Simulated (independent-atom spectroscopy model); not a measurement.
Er₃NiGe₂: electron backscattering and penetration

Material: Er₃NiGe₂, density 9.141 g/cm³ (from a DFT-relaxed cell). Monte Carlo simulation with 6000 electron tracks, free-atom Dirac elastic cross sections and the Joy-Luo stopping power; no straggling, secondaries or channelling.

Beam tilt 0° from the normal.

```
beam (keV)  backscatter coefficient  mean exit energy / beam energy  depth holding 99 % of tracks (nm)  median deposition depth (nm)  radius holding 90 % of exits (nm)
         2                     0.38                            0.72                                 38                            11                                 16
         7                     0.40                            0.73                                210                            61                                110
        50                     0.41                            0.76                               4700                          1400                               2500
```

Run: 2.0 s of CPU time on 1 thread of Intel(R) Xeon(R) Processor @ 2.60GHz (shared host), peak memory 0.87 GiB.
